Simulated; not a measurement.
Relaxed bulk GdSe, space group Fm-3m (No. 225):

```
Gd Se
1.0
     0.00000    2.92824    2.92824
     2.92824    0.00000    2.92824
     2.92824    2.92824    0.00000
Gd Se
1 1
Direct
  0.50000 0.50000 0.50000
  0.00000 0.00000 0.00000
```

Miller indices refer to the conventional cell of Fm-3m (No. 225), a = 5.856 Å, b = 5.856 Å, c = 5.856 Å, α = 90.00°, β = 90.00°, γ = 90.00°.

The (111) slab of 9 planes, 13.5 Å thick with 15 Å of vacuum as cut; outer planes Gd (top) and Gd (bottom).

The calculation used DFT PBE, scalar-relativistic, plane waves, PAW. Cutoff 420 eV; k points 9×9×1 on the computed 9-atom cell (Γ-centred); Gaussian smearing, width 0.10 eV; collinear spin with starting moments 7.4 0.0 7.4 0.0 7.4 0.0 7.4 0.0 7.4 μB; the SCF started from the saved density, moments and f occupations of an earlier run in this study. A dipole correction removes the field between periodic images along c.

The slab isn't stoichiometric (Gd5Se4), so its surface energy depends on the chemical potentials; it is given with the excess atoms taken from the elements' standard states.

With the atoms at the bulk's places:

```json
{"Surface energy in the limit rich in the excess atoms' elements": "1.02 J/m²", "Work function": "3.39 eV", "Spin moments in spheres of the Gd atoms (bottom, middle, top)": "7.00, 6.74, 7.00 μB"}
```

Q: What changes when all atoms relax?

A: The energy falls by 0.016 J/m² a face, and the largest move is 0.08 Å.

| Property | Result |
| --- | --- |
| Surface energy in the limit rich in the excess atoms' elements | 1.00 J/m² |
| Work function | 3.39 eV |
| Spin moments in spheres of the Gd atoms (bottom, middle, top) | 7.00, 6.72, 7.00 μB |

```
plane (bottom to top)  atoms  spacing to next, bulk (Å)  relaxed (Å)  change (%)
                    1     Gd                      1.691        1.608        -4.9
                    2     Se                      1.691        1.663        -1.6
                    3     Gd                      1.691        1.722        +1.9
                    4     Se                      1.691        1.690         0.0
                    5     Gd                      1.691        1.690         0.0
                    6     Se                      1.691        1.722        +1.9
                    7     Gd                      1.691        1.663        -1.6
                    8     Se                      1.691        1.608        -4.9
                    9     Gd
```

Slabs this thin can still miss converged surface energies by a few hundredths of a J/m² and work functions by about a tenth of an eV. Other terminations of this plane can be more stable.

The state reached may not be the lowest one. Spin-orbit coupling is left out, which matters for the bands of heavy elements. Without a Hubbard U the f levels lie too near the Fermi level, so gaps, band edges and the localisation of f electrons are unreliable. Semilocal functionals without U can misjudge the magnetic state of such a slab.

Wall-clock times, where recorded: PBE cell relaxation (2 atoms), 17 s; PBE single point (2 runs, 2 to 9 atoms), 17 to 79 s each; PBE relaxation (9 atoms), 2.6 min. They ran on 4 threads of Intel Xeon. Launch command: `dft run input.yaml --threads 4 --pin off --max-ram 10240MiB --backend cpu --events-out ev --progress --plain --runs-dir out`. The times give a sense of scale, and aren't a controlled comparison. The hosts were shared, and the program was a development build.
